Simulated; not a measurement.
Sr4P2O in space group I4/mmm (No. 139; Sr on 4e, Sr on 4c, P on 4e, O on 2b) at seven volumes, PBEsol (plane waves, PAW), shape and atoms relaxed at each. One row is withheld.

| V (Å³/atom) | P (GPa) | gap on the k-mesh (eV) |
|---|---|---|
| 23.299 | 6.30 | 0.93 |
| 24.067 | 3.86 | 0.99 |
| 24.835 | 1.77 | 1.05 |
| 25.603 | 0.00 | 1.10 |
| 26.371 | -1.52 | 1.14 |
| 27.139 | -2.81 | 1.18 |
| 27.907 | ? | ? |

Task: Fit the shown pressures and predict the withheld one.

Result: Third-order Birch–Murnaghan: P = (3/2)B₀(x^(7/2) − x^(5/2))[1 + (3/4)(B′ − 4)(x − 1)] with x = (V₀/V)^(2/3). Least squares on the six rows gives V₀ = 25.602 Å³/atom, B₀ = 54.62 GPa, B′ = 4.28. At V = 27.907, x = 0.9441 and P = -3.92 GPa. The run itself gave -3.91 GPa.

Task: Do the same for the gap.

Result: A parabola in y = ln(V/V₀) gives E_g = 1.10 + (1.5)y + (-3)y² eV; at y = 0.0862 that is 1.21 eV. The run gave 1.21 eV.

The first step of the workflow began from a Materials Project structure, measured or hypothetical; the Crystallography Open Database copy checked does not list it. Whether it is the stable phase at ambient conditions was not checked. Symmetry was held in the PBEsol relaxation; its stability against distortions is not shown here. Spin–orbit coupling is left out wherever it is not named.

Potentials: the earlier of the program's two PAW sets. The files were generated under PBE; for other functionals the program regenerates the frozen cores, and for LDA and PBEsol the local potential too.
